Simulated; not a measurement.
The calculation used DFT PBE, scalar-relativistic, plane waves, PAW. Settings: cutoff 420 eV, Γ-centred meshes spaced at most about 0.3 Å⁻¹ (2π included), Gaussian smearing. No spin polarisation.

All energies are static (0 K, no zero-point motion).

Two forms of SrInCl3 were relaxed alike.

A.

```yaml
crystal:
  lattice:
    - [4.11101, 2.37349, 6.08409]
    - [-4.11101, 2.37349, 6.08409]
    - [0.00000, -4.74699, 6.08409]
  atoms:
    - { symbol: Sr, position: [0.75000, 0.75000, 0.75000] }
    - { symbol: Sr, position: [0.25000, 0.25000, 0.25000] }
    - { symbol: In, position: [0.50000, 0.50000, 0.50000] }
    - { symbol: In, position: [0.00000, 0.00000, 0.00000] }
    - { symbol: Cl, position: [0.91187, 0.25000, 0.58813] }
    - { symbol: Cl, position: [0.58813, 0.91187, 0.25000] }
    - { symbol: Cl, position: [0.25000, 0.58813, 0.91187] }
    - { symbol: Cl, position: [0.08813, 0.75000, 0.41187] }
    - { symbol: Cl, position: [0.41187, 0.08813, 0.75000] }
    - { symbol: Cl, position: [0.75000, 0.41187, 0.08813] }
```

B.

```yaml
crystal:
  lattice:
    - [5.10534, -5.55176, 0.00000]
    - [5.10534, 5.55176, 0.00000]
    - [-4.51483, 0.00000, 6.04770]
  atoms:
    - { symbol: Sr, position: [0.69744, 0.79659, 0.43852] }
    - { symbol: Sr, position: [0.20341, 0.30256, 0.56147] }
    - { symbol: In, position: [0.00019, 0.59913, 0.05781] }
    - { symbol: In, position: [0.40087, 0.99981, 0.94219] }
    - { symbol: Cl, position: [0.84130, 0.97040, 0.20854] }
    - { symbol: Cl, position: [0.98575, 0.60730, 0.64646] }
    - { symbol: Cl, position: [0.39270, 0.01425, 0.35354] }
    - { symbol: Cl, position: [0.02960, 0.15870, 0.79146] }
    - { symbol: Cl, position: [0.54961, 0.45039, 0.00000] }
    - { symbol: Cl, position: [0.40065, 0.59935, 0.50000] }
```

Question: Which form is favoured at zero pressure, and by what margin per atom?

Answer: B is lower, by 142 meV/atom. A has space group R-3c (No. 167), 35.6 Å³/atom and a gap of 2.26 eV on its mesh; B has space group C2 (No. 5), 34.3 Å³/atom and a gap of 3.25 eV. Counting Cl atoms around In and Sr (those within 1.25 times the shortest such distance or 1.15 times the sum of covalent radii, 1.27 where that leaves under three; the shortest distance is added where it exceeds 1.18 times the sum of covalent radii), A has Sr 3, In 6 from 3.1 Å and B has Sr 6, In 6 from 3.1 Å. The denser one is the lower, and pressure would at first widen the difference. Origin: A, invented; B, invented, then shaken at random and relaxed again. Shaken at random and relaxed again, A falls into B, 142 meV/atom lower, so it is a saddle point or a shallow minimum. Checks on B: no imaginary mode at Γ (other wave vectors untested).

Kohn–Sham gaps at this level usually fall short of measured ones. Cells without such a test can be saddle points.
